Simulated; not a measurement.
Input:

Input:
```yaml
crystal:
  lattice:
    - [0.0, 2.0035500413, 2.0035500413]
    - [2.0035500413, 0.0, 2.0035500413]
    - [2.0035500413, 2.0035500413, 0.0]
  atoms:
    - { symbol: Li, position: [0.0, 0.0, 0.0] }
    - { symbol: H, position: [0.5, 0.5, 0.5] }
kpoints:
  mp_grid: { grid: [12, 12, 12] }
  band_path:
    path:
      - [[0.0, 0.0, 0.0], [0.5, 0.0, 0.5], [0.625, 0.25, 0.625]]  # Γ-X-U
      - [[0.375, 0.375, 0.75], [0.0, 0.0, 0.0], [0.5, 0.5, 0.5], [0.5, 0.25, 0.75], [0.5, 0.0, 0.5]]  # K-Γ-L-W-X
      - [VBM, CBM]
    npoints: 18
basis: { xc_grid: 2 }
hamiltonian:
  xc: pbe
  pseudopotentials: { kind: paw }
scf:
  n_extra_bands: 8
  convergence: { dr2_threshold: 0.0000000001 }
  occupations: { method: fixed }
checkpoint: { write: static.run }
output:
  forces: true
  stress: true
  eigenvalues: true
  cutoff_correction: 700 eV
  dos:
    e_range: [-15.0, 12.0]
    de: 0.05
    nscf_kmesh: { grid: [18, 18, 18] }
    projected: { site_lists: { cell: [H, Li] } }
```

Output (shortened):

```
Pseudopotential: Li, paw, valence charge 3
Pseudopotential: H, paw, valence charge 1
Functional definition: PBE
Crystal: 2 atoms, lattice volume = 16.085 Å³
Basis set: ecut = 420 eV, 331 PW (Γ), exchange–correlation on 40×40×40 points (8 copies of the dense FFT grid, shifted against one another)
Bands: 10, of which v1, the nominal top of the filled ones, is band 2 counted from 1 (1 counted from 0)
Symmetry: 48 space group operations
Space group: Fm-3m (ITA 225), of the structure as read, at distance tolerance 2.5e-5 Å
k-points: 72 of 1728
SCF iter   1: F=—  HF=-221.391704 eV  |F-HF|=—  |Δ(HF+E_count)|=         —  Δρ=8.66e-4  dr2=5.22e-5  ethr=1.77e-3  ⟨swp⟩=3.8  Hψ=3691  notcnv=0  defer=406
preconditioner: auto → none
SCF iter   2: F=—  HF=-221.391744 eV  |F-HF|=—  |Δ(HF+E_count)|=   4.09e-5  Δρ=4.62e-4  dr2=1.56e-5  ethr=1.31e-6  ⟨swp⟩=2.0  Hψ=1423  notcnv=0  defer=423
SCF iter   3: F=—  HF=-221.391768 eV  |F-HF|=—  |Δ(HF+E_count)|=   2.33e-5  Δρ=1.62e-4  dr2=3.47e-6  ethr=3.89e-7  ⟨swp⟩=2.0  Hψ=717  notcnv=0  defer=418
SCF iter   4: F=—  HF=-221.391767 eV  |F-HF|=—  |Δ(HF+E_count)|=   5.55e-7  Δρ=1.27e-4  dr2=2.17e-6  ethr=8.67e-8  ⟨swp⟩=1.0  Hψ=493  notcnv=0  defer=227
SCF iter   5: F=—  HF=-221.391765 eV  |F-HF|=—  |Δ(HF+E_count)|=   2.24e-6  Δρ=1.52e-5  dr2=2.67e-8  ethr=5.43e-8  ⟨swp⟩=1.2  Hψ=504  notcnv=0  defer=227
SCF iter   6: F=—  HF=-221.391765 eV  |F-HF|=—  |Δ(HF+E_count)|=   3.74e-7  Δρ=2.56e-6  dr2=7.84e-10  ethr=6.68e-10  ⟨swp⟩=2.0  Hψ=565  notcnv=0  defer=227
SCF iter   7: F=-221.391765 eV  HF=-221.391765 eV  |F-HF|=3.97e-11  |Δ(HF+E_count)|=  1.58e-10  Δρ=7.56e-7  dr2=7.75e-11  ethr=2.50e-12  ⟨swp⟩=7.5  Hψ=3133  notcnv=0
SCF 1 converged in 7 iterations: F = -221.391765 eV  dr2 = 7.75e-11
NSCF: frozen V_eff on 16 k-points
NSCF: frozen V_eff on 16 k-points
NSCF: frozen V_eff on 16 k-points
NSCF: frozen V_eff on 12 k-points
NSCF: frozen V_eff on 3 k-points
NSCF: frozen V_eff on 3 k-points
NSCF: frozen V_eff on 3 k-points
NSCF: frozen V_eff on 3 k-points
NSCF: frozen V_eff on 3 k-points
NSCF: frozen V_eff on 3 k-points
NSCF: frozen V_eff on 129 k-points
NSCF: frozen V_eff on 195 k-points
SCF converged after 7 iterations
Free energy (F): -221.391765 eV
Harris-Foulkes:  -221.391765 eV  (|F-HF|=3.97e-11)
Internal energy: -221.391765 eV  (E = F + TS)
E sigma→0 (E₀):  -221.391765 eV
Estimated correction to a cutoff of 700 eV: -0.001677 eV
Fermi energy:    0.741669 eV
--- Per-component energies (eV) ---
  E_band       = -90.162793
  E_kinetic    = 35.999116
  E_local      = -124.562022  (includes V_loc(G=0)·N_el)
  E_nonlocal   = -31.729408
  E_hartree    = 34.809761
  E_xc         = -20.229835
  E_vxc        = -26.117148  (∫ρ·V_xc dr)
  E_paw        = -21.550978  (= ΣΔE_a)
  E_vpaw       = -13.371682  (= ΣTr[D̂ρ^β])
  E_aug_tail   = -0.001167  (compensation charges beyond the density's cutoff)
  E_ewald      = -94.127233
  E_smearing   =  0.000000  (= −TS)
  E_closure    =  0.000000  (closes the sum)
  Σ components = -221.391765   (vs F -221.391765, Δ=0.00e0)
  [band-id]    e_kinetic+e_local+e_nonlocal+2·e_hartree+e_vxc+e_vpaw+e_augmentation_tail = -90.162789   (vs E_band -90.162793, Δ=4.45e-6)
--- Forces (eV/Å), atoms counted from 1 ---
  atom   1  Li     0.00000000     0.00000000     0.00000000
  atom   2  H      0.00000000     0.00000000     0.00000000
  max |Σ_I F_I| component: 0.0 eV/Å
--- Stress (GPa, compression-positive) ---
       -0.002235       0.000000       0.000000
        0.000000      -0.002235       0.000000
        0.000000       0.000000      -0.002235
  P = ⅓ Tr σ = -0.0022 GPa (-0.022 kbar)
--- Band table (eV; the first three rows and the last of 72) ---
  k-point 0: bands = ["-43.5259", "-4.7032", "16.8445", "18.6342", "18.6342", "18.6342", "23.3507", "23.3507", "23.3507", "24.8631"]
  k-point 1: bands = ["-43.5228", "-4.5799", "15.8071", "17.8716", "18.3490", "18.3490", "22.7675", "23.9594", "23.9594", "27.4704"]
  k-point 2: bands = ["-43.5143", "-4.2163", "13.2377", "16.7813", "17.8144", "17.8144", "23.2435", "24.5954", "24.5954", "26.2320"]
  k-point 71: bands = ["-43.4650", "0.5125", "6.0144", "6.0144", "12.5348", "18.3893", "24.8590", "24.8590", "28.8350", "36.8292"]
```

Cost: roughly 6 core-seconds on shared cores.

The cell was relaxed with PBE under the symmetry of its start.

Potentials: the later of the program's two PAW sets.

The program is a plane-wave DFT code.
